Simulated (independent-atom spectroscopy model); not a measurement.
## X-ray reflectivity of Si₃N₄ / Rh / ZnO / Al₂O₃

Simulated: specular X-ray reflectivity by Parratt recursion with Névot-Croce roughness and Henke factors; no beam divergence or background; θ is the grazing angle of incidence, not 2θ. Photon energy 8047.8 eV; layers from the top.

| layer | density (g/cm³) | thickness (nm) | roughness of its top (nm) |
| --- | --- | --- | --- |
| Si₃N₄ | 2.72 | 5.27 | 0.15 |
| Rh | 10.71 | 26.4 | 0.47 |
| ZnO | 5.34 | 3.48 | 0.36 |
| Al₂O₃ | 3.95 | substrate | 0.15 |

```
θ (°)  log₁₀ R
 0.08    -0.01
 0.11    -0.01
 0.14    -0.01
 0.17    -0.02
  0.2    -0.02
 0.23    -0.03
 0.26    -0.03
 0.29    -0.04
 0.32    -0.06
 0.35    -0.08
 0.38    -0.12
 0.41    -0.19
 0.44    -0.39
 0.47    -0.99
  0.5    -1.06
 0.53    -1.42
 0.56    -2.07
 0.59    -1.66
 0.62    -1.61
 0.65    -1.95
 0.68    -2.35
 0.71    -1.98
 0.74    -1.84
 0.77    -2.02
  0.8    -2.46
 0.83    -2.39
 0.86    -2.13
 0.89    -2.15
 0.92    -2.50
 0.95    -2.97
 0.98    -2.64
 1.01    -2.45
 1.04    -2.61
 1.07    -3.20
  1.1    -3.76
 1.13    -3.07
 1.16    -2.94
 1.19    -3.17
 1.22    -3.84
 1.25    -4.75
```

The reflectivity stays below one half from 0.44° on. Away from its ends the grid shows 5 minima deeper than 0.02 in log₁₀ R, and log₁₀ R is -4.7 at 1.25°.
